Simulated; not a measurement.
# MgCd₃Se₄ and its competing phases

These are results of an electronic-structure code, DFT PBE, scalar-relativistic, plane waves, PAW, not measurements. Settings: cutoff 420 eV, Γ-centred meshes spaced at most about 0.3 Å⁻¹, and about 0.25 Å⁻¹ or finer for metals (2π included), Gaussian smearing. No spin polarisation.

Formation energies are uncorrected and refer to the elements' standard structures at the same level.

All energies are static (0 K, no zero-point motion). The reference form of Se is held partly by dispersion forces, which this level lacks.

The competitors are the elements and 15 reference phases of this chemical system (from databases or known types, among them CdSe, CdSe2, Mg15Cd, Mg2Cd, Mg3Cd, Mg5Cd, Mg5Se, Mg7Cd), relaxed at the same level; other known phases may be missing.

The candidate was reached from: Mg and Cd ordered on rock salt sites.

```cif
data_structure
_symmetry_space_group_name_H-M 'P 1'
_symmetry_Int_Tables_number 1
_cell_length_a 6.9769
_cell_length_b 6.9769
_cell_length_c 6.9769
_cell_angle_alpha 131.923
_cell_angle_beta 131.923
_cell_angle_gamma 70.351
_cell_volume 184.25
loop_
_atom_site_label
_atom_site_type_symbol
_atom_site_fract_x
_atom_site_fract_y
_atom_site_fract_z
_atom_site_occupancy
Mg1 Mg 0.00000 0.00000 0.00000 1
Cd1 Cd 0.75000 0.25000 0.50000 1
Cd2 Cd 0.25000 0.75000 0.50000 1
Cd3 Cd 0.50000 0.50000 0.00000 1
Se1 Se 0.50000 0.00000 0.50000 1
Se2 Se 0.00000 0.50000 0.50000 1
Se3 Se 0.24337 0.24337 0.00000 1
Se4 Se 0.75663 0.75663 0.00000 1
```

Q: Is it stable, and against what?

A: Not stable. Its formation energy is -0.662 eV/atom. The lowest competing mixture at this composition is this:

| phase | space group | source | share of atoms | ΔE_f (eV/atom) |
| --- | --- | --- | --- | --- |
| CdSe | F-43m (No. 216) | Materials Project | 0.7500 | -0.633 |
| MgSe | P6_3mc (No. 186) | Materials Project | 0.2500 | -1.261 |

The mixture lies at -0.790 eV/atom, and the candidate lies 128 meV/atom above it. The candidate matches no cell in the subsets of the Crystallography Open Database and the Materials Project at hand. It is metastable at best. Whether it is a true minimum wasn't tested by phonons.
